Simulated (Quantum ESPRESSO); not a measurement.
Field gradients of K2Ca(CO3)2 from PBE PAW (JTH datasets; density from pw.x of a modified build of Quantum ESPRESSO, gradients reconstructed from it by a script). The input of pw.x:

```
&CONTROL
  calculation = 'scf'
  prefix = 'x'
  pseudo_dir = './pseudo'
  outdir = './out'
  tprnfor = .true.
/
&SYSTEM
  ibrav = 0
  nat = 11
  ntyp = 4
  ecutwfc = 45
  ecutrho = 180
  occupations = 'fixed'
  nbnd = 40
/
&ELECTRONS
  conv_thr = 1e-11
/
ATOMIC_SPECIES
K 39.098 K.GGA_PBE-JTH.UPF
Ca 40.078 Ca.GGA_PBE-JTH.UPF
C 12.011 C.GGA_PBE-JTH.UPF
O 15.999 O.GGA_PBE-JTH.UPF
CELL_PARAMETERS angstrom
    2.695539949373     1.556270715382     5.968903000000
   -2.695539949373     1.556270715382     5.968903000000
   -0.000000000000    -3.112541430764     5.968903000000
ATOMIC_POSITIONS crystal
K      0.790817000000     0.790817000000     0.790817000000
K      0.209183000000     0.209183000000     0.209183000000
Ca     0.000000000000     0.000000000000     0.000000000000
C      0.412623000000     0.412623000000     0.412623000000
C      0.587377000000     0.587377000000     0.587377000000
O      0.725380000000     0.310130000000     0.725380000000
O      0.274620000000     0.689870000000     0.274620000000
O      0.725380000000     0.725380000000     0.310130000000
O      0.274620000000     0.274620000000     0.689870000000
O      0.310130000000     0.725380000000     0.725380000000
O      0.689870000000     0.274620000000     0.274620000000
K_POINTS automatic
5 5 5 0 0 0
```
The geometry is a computed Materials Project entry, not a measured one. It is K2Ca(CO3)2 in R-3m; whether this form has been observed was not checked. Stability against distortions was not tested. Forces on the atoms reach 0.14 eV/Å at this level.

Vzz is the sum of three terms, each taken along its main axis: the smooth valence density, the ions (nucleus and frozen core) with the augmentation charges of all other spheres, and the all-electron minus smooth density in the atom's own sphere. The split hangs on the datasets.  Cores are frozen. Against all-electron runs on small test molecules, this scheme's |Vzz| missed by +10 % on K, +9 % on C, −2 to +6 % on O. Where η passes 0.9 the sign of Vzz means little.

```tsv
site	smooth valence density	ions and other spheres	own sphere	Vzz (a.u.)
K (atoms 1, 2)	0.076	-0.060	[?]	[?]
C (atoms 4, 5)	1.274	-1.079	[?]	[?]
```

Q: Some entries are withheld; supply them.

A: 
- K (atoms 1, 2), own sphere: 0.213
- K (atoms 1, 2), Vzz (a.u.): 0.229
- C (atoms 4, 5), own sphere: 0.173
- C (atoms 4, 5), Vzz (a.u.): 0.368
